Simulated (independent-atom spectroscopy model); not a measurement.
Simulated: angle-resolved photoelectron peak ratio of a uniform film on a substrate, with effective attenuation lengths from TPP-2M inelastic mean free paths (nominal band gaps) corrected for elastic scattering by the single-scattering albedo, Dirac-Hartree-Slater cross sections, magic-angle geometry in the dipole approximation. Angles are from the surface normal. Film PbS (6.77 g/cm³) on Al₂O₃ (3.95 g/cm³), photon energy 1486.7 eV, peaks Pb 4d5/2 (film) and O 1s (substrate).

Attenuation lengths: 1.92 nm for the film peak in the film, 1.75 nm for the substrate peak in the film and 2.06 nm in the substrate.

Question: The model is R = R∞·[1 − exp(−d/(L_f cos θ))]/exp(−d/(L_s cos θ)), with L_f and L_s the lengths of the film and substrate peaks in the film, and R∞ = 1.019 the ratio of the two bulk signals. How thick is the film?

```csv
emission angle (°),film/substrate ratio
0,0.941
10,0.961
20,1.03
30,1.16
40,1.39
45,1.58
50,1.84
55,2.24
```

Answer: d = 1.2 nm. At normal emission 1 − exp(−d/L_f) = 0.465 and exp(−d/L_s) = 0.503, which gives R ≈ 0.941.
